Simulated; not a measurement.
Gd:
```
CELL_PARAMETERS angstrom
      3.53912     0.00000     0.00000
     -1.76956     3.06496     0.00000
      0.00000     0.00000     5.64429
ATOMIC_POSITIONS crystal
  Gd 0.33333 0.66667 0.50000
  Gd 0.66667 0.33333 0.00000
```
Starting moments (μB, in the order of the atoms Gd Gd): 7.4 -7.4.

Relaxed with PBEsol. Special points in fractions of this cell's reciprocal vectors: Γ (0.000, 0.000, 0.000); M (0.500, 0.000, 0.000); K (0.333, 0.333, 0.000); A (0.000, 0.000, 0.500); L (0.500, 0.000, 0.500); H (0.333, 0.333, 0.500).

**Question.** List the band energies nearest the Fermi level at these points for DFT-PBEsol with PAW potentials.

**Answer.** In eV from the Fermi level; about four levels below and three above (degenerate sets whole), none deeper than 8.9 eV; points with the same levels are listed once.

```tsv
k	below	above
Γ ↑	-4.37 -4.37 -4.34 -2.08	0.51 0.59 0.67 0.67
M ↑	-4.34 -1.89 -1.26 -1.06	0.46 0.62 0.68
K ↑	-1.04 -0.57 -0.17 -0.16	0.61 0.63 0.66
A ↑	-4.37 -4.37 -4.34 -3.40 -2.75	0.23 0.52 0.71 0.71
L ↑	-4.34 -2.04 -1.78 -0.34	0.32 0.60 0.68
H ↑	-0.61 -0.54 -0.47 -0.23	0.27 0.67 0.71
```

Space group P6_3/mmc (hcp (Mg type)). The cell was relaxed with PBEsol under the symmetry of its start, as lowered by the spin order. Magnetic state: antiferromagnetic, chosen from 5 collinear starts compared on coarse meshes (ties went to the first, and starts can fall back to one state), not a proven ground state. Textbook magnetic order: ferromagnetic. The 4f shell is in the valence, and the state reached may lie above the lowest one. No Hubbard U is applied. Point labels and valley counts follow the cell and symmetry of the run, lower than the named group. Spin–orbit coupling is left out wherever it is not named.

Potentials: the earlier of the program's two PAW sets. The files were generated under PBE; for other functionals the program regenerates the frozen cores, and for LDA and PBEsol the local potential too.
